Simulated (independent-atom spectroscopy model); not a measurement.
## X-ray reflectivity of GaAs / Pt / InP

Simulated: specular X-ray reflectivity by Parratt recursion with Névot-Croce roughness and Henke factors; no beam divergence or background; θ is the grazing angle of incidence, not 2θ. Photon energy 17479.3 eV; layers from the top.

```
layer  density (g/cm³)  thickness (nm)  roughness of its top (nm)
 GaAs             4.85            31.5                       0.99
   Pt            19.66            4.27                       0.46
  InP             4.81       substrate                       0.66
```

| θ (°) | log₁₀ R |
| --- | --- |
| 0.06 | -0.03 |
| 0.07 | -0.03 |
| 0.08 | -0.04 |
| 0.09 | -0.04 |
| 0.1 | -0.05 |
| 0.11 | -0.07 |
| 0.12 | -0.09 |
| 0.13 | -0.13 |
| 0.14 | -0.28 |
| 0.15 | -1.89 |
| 0.16 | -0.39 |
| 0.17 | -0.50 |
| 0.18 | -0.99 |
| 0.19 | -0.60 |
| 0.2 | -0.46 |
| 0.21 | -0.56 |
| 0.22 | -0.79 |
| 0.23 | -0.76 |
| 0.24 | -0.63 |
| 0.25 | -0.64 |
| 0.26 | -0.77 |
| 0.27 | -0.94 |
| 0.28 | -0.94 |
| 0.29 | -0.87 |
| 0.3 | -0.89 |
| 0.31 | -1.01 |
| 0.32 | -1.18 |
| 0.33 | -1.25 |
| 0.34 | -1.22 |
| 0.35 | -1.23 |
| 0.36 | -1.33 |
| 0.37 | -1.51 |
| 0.38 | -1.66 |
| 0.39 | -1.69 |
| 0.4 | -1.68 |
| 0.41 | -1.74 |
| 0.42 | -1.91 |
| 0.43 | -2.14 |
| 0.44 | -2.29 |
| 0.45 | -2.31 |

The reflectivity stays below one half from 0.15° on. Away from its ends the grid shows 5 minima deeper than 0.02 in log₁₀ R, and log₁₀ R is -2.3 at 0.45°.
